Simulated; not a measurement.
A starting guess for Ba:

```
CELL_PARAMETERS angstrom
     -2.51250     2.51250     2.51250
      2.51250    -2.51250     2.51250
      2.51250     2.51250    -2.51250
ATOMIC_POSITIONS crystal
  Ba 0.00000 0.00000 0.00000
```

Question: What pressure does the unnamed program at the LDA level (PAW) find here?

Answer: -1.3 GPa.

Question: Cell and atoms are relaxed under the start's symmetry. What changes?

Answer: The volume shrinks by 15.5 % and the energy changes by -44 meV/atom; space group Im-3m. Structure at the end of this first relaxation, on a coarse k-mesh:
```
CELL_PARAMETERS angstrom
     -2.37562     2.37562     2.37562
      2.37562    -2.37562     2.37562
      2.37562     2.37562    -2.37562
ATOMIC_POSITIONS crystal
  Ba 0.00000 0.00000 0.00000
```

The LDA relaxation kept the symmetry of its start. The volume fell by over 15 % from the starting cell, which is that of ordinary bcc barium. The contraction comes mainly from LDA's overbinding, which is large for this soft metal. Spin–orbit coupling is left out wherever it is not named.

Potentials: the earlier of the program's two PAW sets. The files were generated under PBE; for other functionals the program regenerates the frozen cores, and for LDA and PBEsol the local potential too.
